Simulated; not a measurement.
Given:

SnSe:
Space group Cmcm (No. 63); a = 3.874 Å, b = 11.582 Å, c = 6.049 Å, α = 90.00°, β = 90.00°, γ = 90.00°

| atom | site | symmetry | x | y | z |
|---|---|---|---|---|---|
| Sn | 4c | m2m | 0.0000 | 0.1557 | 0.7500 |
| Se | 4c | m2m | 0.0000 | 0.1812 | 0.2500 |
(The calculation used a cell of 4 atoms; values per cell refer to that cell.)

This is the r²SCAN+D4-relaxed structure.

All from DFT-r²SCAN+D4 with PAW potentials, unless another level is named. Give the electron effective mass with spin–orbit coupling.

0.32, 0.32, 0.99 mₑ (principal values).

What about the HSE06 gap on the r²SCAN+D4 cell?

0.88 eV.

And the smallest direct gap on the standard path?

1.05 eV.

Give the formation energy from the elements (no fitted shifts).

-0.36 eV/atom.

What about the gap with spin–orbit coupling?

0.54 eV.

Give the weight of the conduction-edge state by species (Voronoi cells).

Sn 64 %, Se 36 %.

This is a known high-temperature phase of the composition, computed here at zero pressure and temperature. The r²SCAN+D4 relaxation kept the symmetry of its start. At this level the phase is dynamically unstable (imaginary phonons). The references are the lowest solids computed at this level, not always the standard phases. Scalar-relativistic: spin–orbit coupling is off unless named, which matters more the heavier the elements.

Potentials: the later of the program's two PAW sets.
